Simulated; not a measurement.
FGe2:
```
CELL_PARAMETERS angstrom
      4.06178     0.00000     0.00000
     -2.03089     3.51761     0.00000
      0.00000     0.00000    41.00000
ATOMIC_POSITIONS crystal
  Ge 0.66667 0.33333 0.45242
  Ge 0.00000 0.00000 0.47013
  Ge 0.00000 0.00000 0.52987
  Ge 0.33333 0.66667 0.54758
  F  0.66667 0.33333 0.41009
  F  0.33333 0.66667 0.58991
```
The layer is periodic in x and y and isolated along z.

Relaxed with r²SCAN+D4. Independent particles, no excitons; A = (ω/c) L ε₂ for a thin sheet at normal incidence, 0.1 eV broadening. This is the weak-absorption limit: where A reaches tens of percent, it overstates the share of light that a free-standing sheet absorbs.

### Question
Tabulate the absorbance from plane-wave PAW r²SCAN+D4.

### Answer


```csv
E (eV),A xx (%)
0.2,0.0
0.4,0.0
0.6,0.1
0.8,0.2
1.0,2.5
1.2,3.1
1.4,4.8
1.6,5.5
1.8,5.4
2.0,5.5
2.2,5.9
2.4,6.5
2.6,11.9
2.8,27.4
3.0,31.1
3.2,18.2
3.4,16.0
3.6,33.7
3.8,32.7
4.0,24.7
4.2,18.4
4.4,18.6
4.6,17.7
4.8,17.4
5.0,14.1
5.2,15.4
5.4,12.6
5.6,11.2
5.8,10.9
6.0,11.1
6.2,11.7
6.4,10.3
6.6,9.9
6.8,8.8
7.0,8.1
7.2,7.0
7.4,5.8
7.6,6.2
7.8,6.4
8.0,6.4
```

Space group P-3m1 (diamond (111) sheet of 2 bilayers). The layer was typed in or built on a layer type; whether it exists free-standing was not checked. The cell was relaxed with r²SCAN+D4 under the symmetry of its start; its stability against distortions is not shown here.

Potentials: the later of the program's two PAW sets.
